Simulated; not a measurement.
**Question.** WN in space group P-6m2 (No. 187; N on 1a, W on 1d) is relaxed with the unnamed program at the LDA level (PAW). What lattice parameters of the conventional cell result?

**Answer.** a = 2.826 Å, c = 2.860 Å.

**Question.** Is it a metal or does it have a gap at this level?

**Answer.** No gap at this level.

The workflow started from an entry of the Crystallography Open Database (COD), which files this formula under 2 space groups. Its standing as an ambient phase is unchecked. Symmetry was held in the LDA relaxation; of distortions, only those at the zone centre were tested. No spin polarisation was allowed. With an odd number of electrons in the cell and no spin polarisation, the count alone makes it a metal. Scalar-relativistic: spin–orbit coupling is off unless named, which matters more the heavier the elements.

Potentials: the earlier of the program's two PAW sets. The files were generated under PBE; for other functionals the program regenerates the frozen cores, and for LDA and PBEsol the local potential too.
